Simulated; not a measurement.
YSiNO2 (P4/mmm), relaxed with PBEsol (plane waves, PAW): a = b = 3.575 Å, c = 3.685 Å, α = β = γ = 90.00°.

```
Property                         Result
-------------------------------  ------
gap (eV)                           1.51
ΔH_f (eV/atom)                    -2.40
B₀ by P(V) fit (GPa)                255
K_Hill (GPa)                        255
G_Hill (GPa)                        180
electron conductivity mass (mₑ)    0.35
Θ_D (K)                             872
```

Task: The same phase is relaxed and computed with r²SCAN in the same code. What are the cell and these values now?

Result: a = 3.5780 Å, b = 3.5780 Å, c = 3.6967 Å, α = 90.00°, β = 90.00°, γ = 90.00°.

* **gap (eV)**: 2.08
* **ΔH_f (eV/atom)**: -2.51
* **B₀ by P(V) fit (GPa)**: 263
* **K_Hill (GPa)**: 264
* **G_Hill (GPa)**: 186
* **electron conductivity mass (mₑ)**: 0.38
* **Θ_D (K)**: 888

Typed or built starts, not in the databases checked: YSiNO2, P4/mmm (Y on 1b, Si on 1c, N on 1d, O on 2f). Unstable at this level: YSiNO2, P4/mmm (Y on 1b, Si on 1c, N on 1d, O on 2f) with PBEsol. All cells were relaxed under the symmetry of their starts (and spin orders); stability against distortions was not tested throughout. Rows with no word on spin ran without spin polarisation. Spin–orbit coupling is left out wherever it is not named.

Potentials: the earlier of the program's two PAW sets. The files were generated under PBE; for other functionals the program regenerates the frozen cores, and for LDA and PBEsol the local potential too.

The program is a plane-wave DFT code.

Formation energies count from the lowest solids of the elements computed at the same level, not from gases.
